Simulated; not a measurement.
Be2Ru:
```
Be2Ru
1.0
    0.00000     3.03706     3.03706
    3.03706     0.00000     3.03706
    3.03706     3.03706     0.00000
Be Ru
4 2
Direct
  0.62500   0.62500   0.62500
  0.12500   0.62500   0.62500
  0.62500   0.12500   0.62500
  0.62500   0.62500   0.12500
  0.25000   0.25000   0.25000
  0.00000   0.00000   0.00000
```

Relaxed with PBEsol. Special points in fractions of this cell's reciprocal vectors: Γ (0.000, 0.000, 0.000); X (0.500, 0.000, 0.500); U (0.625, 0.250, 0.625); K (0.375, 0.375, 0.750); L (0.500, 0.500, 0.500); W (0.500, 0.250, 0.750).

### Question
List the band energies nearest the Fermi level at these points for PBEsol with spin–orbit coupling (plane waves, PAW).

### Answer
In eV from the Fermi level; about four levels below and three above (degenerate sets whole), none deeper than 8.9 eV; points with the same levels are listed once.

```csv
k,below,above
Γ,-3.66 -3.66 -3.36 -3.36,0.19 0.19 0.19 0.19
X,-0.47 -0.47 -0.47 -0.47,1.54 1.54 1.54 1.54
U,-0.28 -0.28 -0.12 -0.12,1.90 1.90 2.86 2.86
L,-0.58 -0.58 -0.47 -0.47,0.75 0.75 1.85 1.85
W,-0.75 -0.75 -0.66 -0.66,2.65 2.65 2.68 2.68
```

Space group Fd-3m (cubic Laves (MgCu2 type)). A made-up cell: these elements were put on the sites of a structure type; neither database checked (COD, Materials Project) lists it. Whether it is the stable phase at ambient conditions was not checked. The PBEsol relaxation kept the symmetry of its start; its stability against distortions is not shown here. The run is not spin-polarised.

Potentials: the earlier of the program's two PAW sets. The files were generated under PBE; for other functionals the program regenerates the frozen cores, and for LDA and PBEsol the local potential too.
